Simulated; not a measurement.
MgO (rock salt), relaxed with PBEsol (plane waves, PAW): a = b = c = 4.2149 Å, α = β = γ = 90.00°.

```
Property                              Result
------------------------------------  ------
gap (eV)                                4.62
ΔH_f (eV/atom)                         -2.73
B₀ by P(V) fit (GPa)                     157
K_Hill (GPa)                             158
G_Hill (GPa)                             125
ε∞                                      3.24
ε0                                      10.4
highest Γ mode, no LO–TO term (cm⁻¹)     387
electron conductivity mass (mₑ)         0.34
Θ_D (K)                                  922
```

Task: The same phase is relaxed and computed with LDA in the same code. What are the cell and these values now?

Result: a = 4.161 Å, b = 4.161 Å, c = 4.161 Å, α = 90.00°, β = 90.00°, γ = 90.00°.

- gap (eV): 5.03
- ΔH_f (eV/atom): -2.90
- B₀ by P(V) fit (GPa): 172
- K_Hill (GPa): 172
- G_Hill (GPa): 136
- ε∞: 3.18
- ε0: 9.80
- highest Γ mode, no LO–TO term (cm⁻¹): 407
- electron conductivity mass (mₑ): 0.36
- Θ_D (K): 954

All cells were relaxed under the symmetry of their starts (and spin orders); stability against distortions was not tested throughout.

Potentials: the earlier of the program's two PAW sets. The files were generated under PBE; for other functionals the program regenerates the frozen cores, and for LDA and PBEsol the local potential too.

The program is a plane-wave DFT code.

Formation energies count from the lowest solids of the elements computed at the same level, not from gases.
